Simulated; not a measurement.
# Si, first-principles data

Si:
```yaml
crystal:
  lattice:
    - [2.69608, 0.00000, 0.00000]
    - [-1.34804, 2.33488, 0.00000]
    - [0.00000, 0.00000, 4.43023]
  atoms:
    - { symbol: Si, position: [0.33333, 0.66667, 0.75000] }
    - { symbol: Si, position: [0.66667, 0.33333, 0.25000] }
```

Space group P6_3/mmc (No. 194), hcp (Mg type); conventional cell a = 2.6961 Å, b = 2.6961 Å, c = 4.4302 Å, α = 90.00°, β = 90.00°, γ = 120.00°.

Method: plane-wave PAW PBEsol. Structure relaxed to zero pressure with the same functional. Other levels are named where they apply.

### Cell and energy

- Volume per atom = 13.94 Å³
- Density = 3.34 g/cm³

### Electronic structure

* **Electronic character**: metallic (no gap)
* **Density of states at the Fermi level**: 0.37 states/eV per atom (mean over ±0.08 eV)

### Mechanics

Bulk modulus (Birch–Murnaghan fit): 95.7 GPa
Pressure derivative B′: 4.6
Elastic constants (relaxed ions, GPa): C11 = 108, C12 = 87.0, C13 = 86.9, C33 = 127, C44 = 29.5
Mechanical stability: stable (all eigenvalues of C positive)
Hill bulk and shear moduli: 95.8 and 17.7 GPa
Young's modulus: 50.0 GPa
Poisson's ratio: 0.41
Debye temperature from the elastic constants: 323 K

### Phonons

- Highest zone-centre frequency = 278 cm^-1
- Zone-centre stability = unstable, softest mode 96i cm⁻¹

The start of the workflow was typed in or built on a structure type; the Crystallography Open Database copy checked does not list it. It is not the phase usual at ambient conditions (space group No. 227). The cell was relaxed with PBEsol under the symmetry of its start. As this level gives no gap, shear constants depend on the k-mesh and smearing (Fermi–Dirac, 0.1 eV here). As this level gives no gap, phonon frequencies hold no LO–TO term and depend on the k-mesh and smearing (Fermi–Dirac, 0.1 eV here). On the denser mesh and wider smearing of the elastic run this cell carries a stress of 1.3 GPa.

Potentials: the earlier of the program's two PAW sets. The files were generated under PBE; for other functionals the program regenerates the frozen cores, and for LDA and PBEsol the local potential too.
